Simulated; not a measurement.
In LDA in a plane-wave PAW code, Nd in the dhcp (α-La type) structure (P6_3/mmc) relaxes to a = 3.247 Å, c = 10.419 Å. Nd on 2a has 12 nearest neighbours from 3.21 Å (cuboctahedral); Nd on 2c has 12 nearest neighbours from 3.21 Å (anticuboctahedral).

Electronic character: metallic (no gap). The magnetic state found is ferromagnetic.

Symmetry was held in the LDA relaxation. Spin order of the final state: ferromagnetic, chosen from 3 collinear starts compared on coarse meshes (ties went to the first, and starts can fall back to one state), not a proven ground state. The volume lies over 15 % below that of the usual cell of this phase: another minimum, or an error of the functional. The 4f shell is in the valence, and the state reached may lie above the lowest one. No Hubbard U is applied. Axis ratios of metals converge slowly with the k-mesh, so a and c are less sure than the volume. Spin–orbit coupling is left out wherever it is not named.

Potentials: the later of the program's two PAW sets.
